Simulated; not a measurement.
AlB$_{2}$ in space group P6/mmm (No. 191; Al on 1a, B on 2d) under volume change, the unnamed program at the PBEsol level (PAW), shape and atoms relaxed at each volume.

```tsv
V (Å³/atom)	E − E(relaxed) (meV/atom)	P (GPa)
7.705	46.0	20.84
7.960	19.4	12.92
8.214	4.5	5.94
8.468	0.0	0.00
8.722	4.1	-5.11
8.976	15.8	-9.47
9.230	33.9	-13.28
```

Problem. What does a third-order Birch–Murnaghan fit give for V₀, B₀ and B′?

Solution. V₀ = 8.47 Å³/atom, B₀ = 183 GPa, B′ = 4.0.

Symmetry was held in the PBEsol relaxation; of distortions, only those at the zone centre were tested.

Potentials: the later of the program's two PAW sets.
